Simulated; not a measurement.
LiHfSe2 (space group P-3m1)

```
LiHfSe2
1.0
    3.65605     0.00000     0.00000
   -1.82803     3.16623     0.00000
    0.00000     0.00000     6.58829
Li Hf Se
1 1 2
Direct
  0.00000   0.00000   0.50000
  0.00000   0.00000   0.00000
  0.33333   0.66667   0.25109
  0.66667   0.33333   0.74891
```

This relaxed cell (volume V₀) is scaled evenly in all directions, its shape held. The atoms relax within the cell's symmetry.

Calculation: PBEsol (plane waves to 420 eV, PAW, scalar-relativistic). k mesh 15×15×7 (Γ-centred), Fermi-Dirac smearing 0.05 eV. The energy includes the smearing's −TS. Stress and pressure are positive under compression. With the shape held, the modulus is that of even scaling; a crystal free to change shape is softer. LiHfSe2 is run without spin polarisation. LiHfSe2 was relaxed with its symmetry unable to fall. Spin-orbit coupling is left out, though Hf is heavy. This structure of LiHfSe2 comes from the Materials Project and wasn't matched to a measured cell, so whether it has been observed is unchecked. The zero of ΔE is the relaxed starting cell. The last digit holds for this mesh only.

```json
[
 {"V (Å³/atom)": "16.016", "ΔE (meV/atom)": "125.0"},
 {"V (Å³/atom)": "16.778", "ΔE (meV/atom)": "64.4"},
 {"V (Å³/atom)": "17.541", "ΔE (meV/atom)": "26.3"},
 {"V (Å³/atom)": "18.304", "ΔE (meV/atom)": "6.1"},
 {"V (Å³/atom)": "19.066", "ΔE (meV/atom)": "0.0"},
 {"V (Å³/atom)": "19.829", "ΔE (meV/atom)": "5.3"},
 {"V (Å³/atom)": "20.592", "ΔE (meV/atom)": "withheld"},
 {"V (Å³/atom)": "21.354", "ΔE (meV/atom)": "41.3"},
 {"V (Å³/atom)": "22.117", "ΔE (meV/atom)": "68.8"}
]
```

**Question.** Fit a third-order Birch-Murnaghan form (E₀, V₀, B₀, B₀′ free) to the given rows and predict ΔE at V = 20.592.

**Answer.** Least squares on the 8 given rows: ΔE = E₀ + (9V₀B₀/16)·y²·[2 + (B₀′ − 4)y], y = (V₀/V)^(2/3) − 1, with V₀ = 19.063 Å³/atom, B₀ = 59.42 GPa (160.2 GPa = 1 eV/Å³; the term in eV is multiplied by 1000), B₀′ = 4.60, E₀ = 0.00 meV/atom; root-mean-square residual 0.03 meV/atom. At 20.592 the fit gives 19.7 meV/atom; the calculation gives 19.6 meV/atom, so the interpolation is off by 0.1 (+0.5 %). For the pressure the fit gives -3.8 GPa against the computed -3.8 GPa.

(Under strain, the slope of the energy per volume gives the stress and its curvature an elastic modulus.)
